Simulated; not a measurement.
Crystals of one structure type (CdI2 type) and one family of elements, relaxed and computed with PBE+D3(BJ) (plane waves, PAW).

| crystal | V (Å³/atom) | B₀ by P(V) fit (GPa) |
|---|---|---|
| SiO2 | 9.58 | 38.4 |
| SnO2 | 13.72 | 29.8 |
| SnS2 | 22.57 | 26.1 |
| SnSe2 | 25.58 | ? |

### Question
Fit a straight line to ln B₀ against ln V and predict the withheld value.

### Answer
Least squares on the 3 shown rows: ln B₀ = -0.44 × ln V + (4.607), with a scatter of 4 %. For SnSe2 this gives 24.1. The run itself gave 27.9, further off than the scatter. But a line through three points is only loosely fixed, and SnSe2 lies beyond their range, so the miss doesn't show that this case is special. In these layered crystals the soft gaps between the layers take up much of the compression, so the volume per atom alone is a weak guide to B₀.

Constructed cells (a structure type filled with these elements, in neither database checked): SiO2, CdI2 type; SnO2, CdI2 type. Not the usual ambient phase: SiO2, CdI2 type; SnO2, CdI2 type. All cells were relaxed under the symmetry of their starts (and spin orders); stability against distortions was not tested throughout. Scalar-relativistic: spin–orbit coupling is off unless named, which matters more the heavier the elements.

Potentials: the later of the program's two PAW sets.
